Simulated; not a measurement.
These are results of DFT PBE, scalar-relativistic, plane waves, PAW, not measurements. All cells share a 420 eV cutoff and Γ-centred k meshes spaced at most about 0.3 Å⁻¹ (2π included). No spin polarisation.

All energies are static (0 K, no zero-point motion).

Two relaxed structures of Sr₂TeO:

A.

```
CELL_PARAMETERS angstrom
5.03391 0.00000 0.00000
0.00000 5.03391 0.00000
0.00000 0.00000 4.58896
ATOMIC_POSITIONS crystal
Sr 0.50000 0.00000 0.00000
Sr 0.00000 0.50000 0.00000
Te 0.50000 0.50000 0.50000
O 0.00000 0.00000 0.00000
```

B.

```
CELL_PARAMETERS angstrom
4.06362 0.00000 0.00000
-2.03181 3.51920 0.00000
0.00000 0.00000 7.51602
ATOMIC_POSITIONS crystal
Sr 0.66667 0.33333 0.70692
Sr 0.66667 0.33333 0.29308
Te 0.00000 0.00000 0.00000
O 0.33333 0.66667 0.50000
```

**Question.** Which is lower in energy, and by how much?

**Answer.** A is lower, by 171 meV/atom. A has space group P4/mmm (No. 123), 29.1 Å³/atom and a gap of 1.34 eV on its mesh; B has space group P-6m2 (No. 187), 26.9 Å³/atom and a gap of 0.61 eV. Counting O or Te atoms around Sr (for each partner element, those within 1.25 times its shortest distance or 1.15 times the sum of covalent radii, where it is the nearest in units of that sum or under 1.3), A and B both have Sr 6. The lower one is the more open, so pressure narrows the difference. Both come from invented guesses.

These runs have no spin–orbit coupling, which can matter for Te. Kohn–Sham gaps at this level usually fall short of measured ones. The missing spin–orbit coupling can work the other way here. Cells relaxed within their symmetry can be saddle points.
